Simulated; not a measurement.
# Al₃N₂ and its competing phases

Computed with DFT PBE, scalar-relativistic, plane waves, PAW. Settings: cutoff 420 eV, Γ-centred meshes spaced at most about 0.3 Å⁻¹, and about 0.25 Å⁻¹ or finer for metals (2π included), Gaussian smearing. No spin polarisation.

The zero of energy is the elements' standard structures at the same level (N₂ as a molecule); no fitted shifts are applied.

These are static total energies at zero pressure. In Al3N2 Cm an odd number of electrons in the primitive cell allows no gap without spin; a larger cell or a magnetic state could open one.

The competitors are the elements and 1 reference phase of this chemical system (from databases or known types: AlN), relaxed at the same level; other known phases may be missing.

The candidate was reached from: a relaxed cell, shaken at random and relaxed again.

```xyz
5
Lattice="1.9679 -1.9684 0.0000 1.9679 1.9684 0.0000 -0.0588 0.0000 7.3818" Properties=species:S:1:pos:R:3 pbc="T T T"
Al    0.7415    0.0000    0.2996
Al    2.7253    0.0000    2.6245
Al    0.7600    0.0000    4.9209
N     2.7259    0.0000    4.5949
N     0.7577    0.0000    2.3237
```

The lowest competing mixture at this composition:

```tsv
phase	space group	source	share of atoms	ΔE_f (eV/atom)
Al	-	element	0.2000	0.000
AlN	P6_3mc (No. 186)	COD	0.8000	-1.368
```

Problem. What are the hull's energy here, the candidate's formation energy and its margin?

Solution. The hull lies at -1.094 eV/atom, the weighted sum of the last column. The candidate has -0.658 eV/atom, which is 0.44 eV/atom above it. The candidate matches no cell in the subsets of the Crystallography Open Database and the Materials Project at hand. The margin is far too high for a likely synthesis.
